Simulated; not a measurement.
FGe:
```yaml
crystal:
  lattice:
    - [4.28452, 0.00000, 0.00000]
    - [-2.14226, 3.71050, 0.00000]
    - [0.00000, 0.00000, 35.00000]
  atoms:
    - { symbol: Ge, position: [0.33333, 0.66667, 0.49164] }
    - { symbol: Ge, position: [0.66667, 0.33333, 0.50836] }
    - { symbol: F, position: [0.33333, 0.66667, 0.44103] }
    - { symbol: F, position: [0.66667, 0.33333, 0.55897] }
```
Free-standing layer in the xy plane with vacuum along z and no interaction between images.

Relaxed with PBE.

**Question.** All from PBE in a plane-wave PAW code, unless another level is named. Give the highest zone-centre frequency.

**Answer.** 82.7 meV.

**Question.** Predict the dynamical stability at Γ.

**Answer.** no clearly imaginary mode.

Space group P-3m1 (capped honeycomb (chair)-type). The layer was typed in or built on a layer type; whether it exists free-standing was not checked. Symmetry was held in the PBE relaxation.

Potentials: the later of the program's two PAW sets.
